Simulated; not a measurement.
**How far is this Hf₃Si₂ from the hull?**

Level of theory: DFT PBE, scalar-relativistic, plane waves, PAW. Settings: cutoff 420 eV, Γ-centred meshes spaced at most about 0.3 Å⁻¹, and about 0.25 Å⁻¹ or finer for metals (2π included), Gaussian smearing. No spin polarisation.

The zero of energy is the elements' standard structures at the same level; no fitted shifts are applied.

These are static total energies at zero pressure. Spin–orbit coupling, which can matter for Hf, is left out.

The competitors are the elements and 4 reference phases of this chemical system (from databases or known types: Hf2Si, Hf3Si2, HfSi, HfSi2), relaxed at the same level; other known phases may be missing.

The candidate was reached from: random cell.

```
Hf Si
1.0
     4.88994    0.00000    0.00000
    -2.44497    4.23481    0.00000
     0.00000    0.00000    5.13369
Hf Si
3 2
Direct
  0.33333 0.66667 0.00000
  0.66667 0.33333 0.00000
  0.00000 0.00000 0.50000
  0.33333 0.66667 0.50000
  0.66667 0.33333 0.50000
```

Problem. Is it stable, and against what?

Solution. Not the lowest form: another structure of the same formula lies lower. Its formation energy is 0.482 eV/atom. The lowest competing phase at this composition is this:

```tsv
phase	space group	source	share of atoms	ΔE_f (eV/atom)
Hf3Si2	P4/mbm (No. 127)	Materials Project	1.0000	-0.797
```

The candidate lies 1.28 eV/atom above this phase. The candidate matches no cell in the subsets of the Crystallography Open Database and the Materials Project at hand. The margin is far too high for a likely synthesis.
